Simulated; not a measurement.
# Phonons of AcSe₂ (fluorite structure)

Method: r²SCAN, scalar-relativistic; no spin polarisation; PAW, 600 eV, Gaussian smearing of 0.15 eV; PAW files: the program's generated set soft_2.

```
CELL_PARAMETERS angstrom
0.00000 3.67719 3.67719
3.67719 0.00000 3.67719
3.67719 3.67719 0.00000
ATOMIC_POSITIONS crystal
Ac 0.00000 0.00000 0.00000
Se 0.25000 0.25000 0.25000
Se 0.75000 0.75000 0.75000
```

The structure was built from a prototype; whether the compound forms in it isn't claimed.

Force constants come from finite displacements in a 2×2×2 supercell (the unit cell's 8×8×8 k-mesh, folded to it); the long-range dipole term is not included. Masses typed (u): Ac 227.0. Points in reciprocal vectors of this cell: Γ = (0.000, 0.000, 0.000), X = (0.500, 0.000, 0.500), U = (0.625, 0.250, 0.625), K = (0.375, 0.375, 0.750), L = (0.500, 0.500, 0.500), W = (0.500, 0.250, 0.750).

Q: Is the structure dynamically stable along this path, and where does the spectrum end?

A: Yes: no branch is imaginary beyond numerical noise. The highest frequency is 140 cm⁻¹, at X. Points that don't fit the supercell are interpolated.

Frequencies at the named points (cm⁻¹, imaginary ones negative):
```
point                        ω (cm⁻¹)
    Γ      0 0 0 89 89 89 126 126 126
    X   41 48 48 89 90 90 125 125 140
    U  39 42 51 82 89 100 119 122 134
    K  39 42 51 82 89 100 119 122 134
    L  19 19 39 96 96 101 108 108 115
    W  41 41 50 79 91 108 108 129 131
```

Q: What does the harmonic approximation give for the vibrational free energy, entropy and heat capacity?

A: Zero-point energy 15.5 meV/atom.
| T (K) | F_vib (meV/atom) | S (J/K per mole of atoms) | C_V (J/K per mole of atoms) |
| --- | --- | --- | --- |
| 100 | 3.5 | 25.0 | 21.8 |
| 200 | -31.6 | 41.0 | 24.1 |
| 300 | -79.6 | 50.9 | 24.6 |
| 400 | -136.2 | 58.0 | 24.7 |
| 500 | -199.3 | 63.5 | 24.8 |
| 600 | -267.6 | 68.1 | 24.8 |
| 700 | -340.2 | 71.9 | 24.9 |
| 800 | -416.4 | 75.2 | 24.9 |
| 900 | -496.0 | 78.2 | 24.9 |
| 1000 | -578.3 | 80.8 | 24.9 |

The highest mode, 140 cm⁻¹, is worth 200 K. At 300 K the heat capacity has reached 98 % of the classical limit 3R = 24.9 J/K per mole of atoms, since all modes lie under k_BT.

The crystal is a metal or nearly so; low and unstable modes depend on mesh and smearing.

Cost: 18 min on 4 threads of Arm Neoverse V1, with other jobs on the host, peak memory 7.8 GiB.

Scalar-relativistic only: spin–orbit splittings of the heavy atoms' levels are missing.
